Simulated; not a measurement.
Starting cell, InI (space group Cmcm):

```xyz
4
Lattice="2.4390 -6.4416 0.0000 2.4390 6.4416 0.0000 0.0000 0.0000 4.8173" Properties=species:S:1:pos:R:3 pbc="T T T"
In     2.4390     1.3319     3.6129
In     2.4390    -1.3319     1.2043
I      2.4390     4.5507     3.6129
I      2.4390    -4.5507     1.2043
```

Scan: atom 2 (In, nearest neighbour I at 3.219 Å; its periodic images, 4.8 Å or more away, move with it) is displaced towards the nearest neighbour, direction (0.000, -1.000, 0.000) in Cartesian axes, by s. The other atoms stay.

Level of theory: r2SCAN (plane waves to 500 eV, PAW, scalar-relativistic). k mesh 6×6×6 (Γ-centred), Fermi-Dirac smearing 0.05 eV. Energies are smeared free energies. InI was relaxed with its symmetry unable to fall. Spin-orbit coupling is left out, though I is heavy. The zero of ΔE is the undisplaced structure.

**Question.** What ΔE (meV/cell) does the calculation give at s (Å) = -0.970, -0.388, -0.194, 0.388, 0.582, 0.776?

**Answer.** 
| s (Å) | ΔE (meV/cell) |
|---|---|
| -0.970 | 480 |
| -0.388 | 73 |
| -0.194 | 21 |
| 0.388 | 177 |
| 0.582 | 544 |
| 0.776 | 1338 |

(A displaced cell: forces are minus the slopes of the energy, force constants its curvatures, and phonons follow from these.)
